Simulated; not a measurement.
Given:

Starting cell, Bi2Se3 (Bi2Te3 type, space group R-3m):

```xyz
5
Lattice="2.0722 1.1964 9.4827 -2.0722 1.1964 9.4827 0.0000 -2.3927 9.4827" Properties=species:S:1:pos:R:3 pbc="T T T"
Bi     0.0000     0.0000    11.4041
Bi     0.0000     0.0000    17.0439
Se     0.0000     0.0000     0.0000
Se     0.0000     0.0000     5.9889
Se     0.0000     0.0000    22.4591
```

Scan: atom 4 (Se, nearest neighbour Bi at 2.863 Å; its periodic images, 4.14 Å or more away, move with it) is displaced along Cartesian z, direction (0.000, 0.000, 1.000) in Cartesian axes, by s. The other atoms stay.

These are PBE-D3(BJ) (plane waves to 420 eV, PAW, scalar-relativistic) values and carry that method's errors. k mesh 8×8×8 (Γ-centred), Fermi-Dirac smearing 0.05 eV. E stands for the smeared free energy. Bi2Se3 was relaxed with its symmetry unable to fall. Spin-orbit coupling is left out, though Bi is heavy. The zero of ΔE is the undisplaced structure.

The scan covers s from -0.290 to 0.290 Å in 11 points.

Question: Is this a single well or a double well?

Answer: A single well with its minimum at or next to zero displacement.

Question: Is the energy the same for displacements of ±0.290 Å, and if not, which side lies higher?

Answer: Not even: the positive side lies higher at ±0.290 Å. With its periodic images moving along, the atom's site symmetry in this cell is 3m.

Question: What is the force constant k = d²E/ds² of this move at s = 0?

Answer: 6.40 eV/Å².

(A displaced cell: forces are minus the slopes of the energy, force constants its curvatures, and phonons follow from these.)
